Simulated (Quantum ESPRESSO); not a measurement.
# Band energies of GaS monolayer

```
GaS
1.0
    3.57017     0.00000     0.00000
   -1.78508     3.09186     0.00000
    0.00000     0.00000    18.20000
S Ga
2 2
Direct
  0.00000   0.00000   0.12654
  0.00000   0.00000   0.87346
  0.33333   0.66667   0.93306
  0.33333   0.66667   0.06694
```

PBE (Quantum ESPRESSO, PseudoDojo norm-conserving, 80 Ry, without SOC); path ΓMKΓ; energies in eV from the valence-band maximum.

```
k (1/Å)  point  band 15  band 16  band 17  band 18  band 19  band 20  band 21  band 22
-------  -----  -------  -------  -------  -------  -------  -------  -------  -------
0.00         Γ    -0.82    -0.82    -0.72    -0.72    -0.11     2.72     3.75     5.43
0.11              -1.07    -0.96    -0.87    -0.77    -0.07     2.92     3.95     5.26
0.23              -1.65    -1.50    -1.02    -0.89    -0.02     3.34     4.25     5.04
0.45              -2.96    -2.31    -1.45    -1.29    -0.05     3.46     3.73     5.68
0.56              -3.39    -2.29    -1.68    -1.49    -0.18     3.05     3.56     5.52
0.79              -3.39    -2.02    -2.01    -1.81    -0.77     2.63     3.08     4.93
0.90              -3.19    -2.12    -1.89    -1.89    -1.08     2.57     2.91     4.72
1.02         M    -3.09    -2.15    -1.92    -1.85    -1.22     2.55     2.85     4.65
1.25              -3.30    -2.70    -2.50    -1.72    -1.21     2.96     3.42     5.21
1.37              -3.71    -3.25    -2.47    -1.65    -1.23     2.97     3.74     5.07
1.60         K    -4.21    -3.80    -2.22    -1.58    -1.37     2.73     3.99     5.05
1.69              -4.13    -3.73    -2.31    -1.60    -1.30     2.79     3.98     5.03
1.87              -3.64    -3.24    -2.80    -1.75    -0.88     3.15     3.96     4.88
1.96              -3.28    -3.05    -2.91    -1.87    -0.64     3.38     4.00     4.83
2.05              -3.23    -2.89    -2.55    -2.01    -0.41     3.57     4.07     4.86
2.23              -3.15    -2.25    -2.08    -1.82    -0.10     3.85     4.12     5.11
2.32              -2.84    -2.26    -1.71    -1.49    -0.03     4.03     4.03     5.12
2.51              -1.89    -1.72    -1.14    -1.00    -0.01     3.53     4.43     4.83
2.60              -1.39    -1.26    -0.96    -0.84    -0.04     3.17     4.19     5.04
2.78         Γ    -0.82    -0.82    -0.72    -0.72    -0.11     2.72     3.75     5.43
```

The PBE gap is indirect, 2.55 eV, from 69 % of the way from K to Γ to M; the smallest direct gap is 2.83 eV. Another valence extremum on the path lies within 0.02 eV, too close to call. The valence-band maximum lies 6.23 eV below the vacuum level.

Spin-orbit splittings are left out.

Geometry relaxed with PBEsol.
